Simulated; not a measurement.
One crystal and one scan (scan of one atom of the cell) at two levels, PBE (plane waves to 420 eV, PAW, scalar-relativistic) and r2SCAN (plane waves to 500 eV, PAW, scalar-relativistic), each from its own relaxed cell and on its own mesh. The cell shown is that of PBE.

Starting cell, BiPt (NiAs type):

```yaml
crystal:
  lattice:
    - [4.42671, 0.00000, 0.00000]
    - [-2.21335, 3.83364, 0.00000]
    - [0.00000, 0.00000, 5.57471]
  atoms:
    - { symbol: Bi, position: [0.33333, 0.66667, 0.25000] }
    - { symbol: Bi, position: [0.66667, 0.33333, 0.75000] }
    - { symbol: Pt, position: [0.00000, 0.00000, 0.50000] }
    - { symbol: Pt, position: [0.00000, 0.00000, 0.00000] }
```

In each cell atom 1 (Bi, nearest neighbour Pt at 2.911 Å; its periodic images, 4.4 Å or more away, move with it) moves by s·(-0.760, 0.439, -0.479) (towards the nearest neighbour), the rest being held.

The energy includes the smearing's −TS. BiPt is run without spin polarisation. BiPt was relaxed with its symmetry unable to fall. Spin-orbit coupling is left out, though Bi and Pt are heavy. With partly filled bands, energies and forces of such displacements shift with the k mesh and the smearing. Both scans cover s from -0.580 to 0.580 Å.

ΔE (meV/cell), each from the undisplaced structure of its own level:

| s (Å) | PBE | r2SCAN |
|---|---|---|
| -0.580 | 816 | 894 |
| -0.464 | 522 | 572 |
| -0.348 | 295 | 323 |
| -0.232 | 132 | 145 |
| -0.116 | 34 | 37 |
| 0.000 | 0 | 0 |
| 0.116 | 37 | 41 |
| 0.232 | 163 | 180 |
| 0.348 | 409 | 450 |
| 0.464 | 830 | withheld |
| 0.580 | 1518 | 1676 |

Problem. Estimate the r2SCAN value at 0.464 from the PBE value there and the ratio of the two levels in the two nearest given rows on that side of the minimum.

Solution. At 0.580 and 0.348 the ratio r2SCAN/PBE averages 1.102, which gives 1.102 × 830 = 915 meV/cell. The calculation gives 915 meV/cell, +10.2 % against PBE.

(A displaced cell: forces are minus the slopes of the energy, force constants its curvatures, and phonons follow from these.)
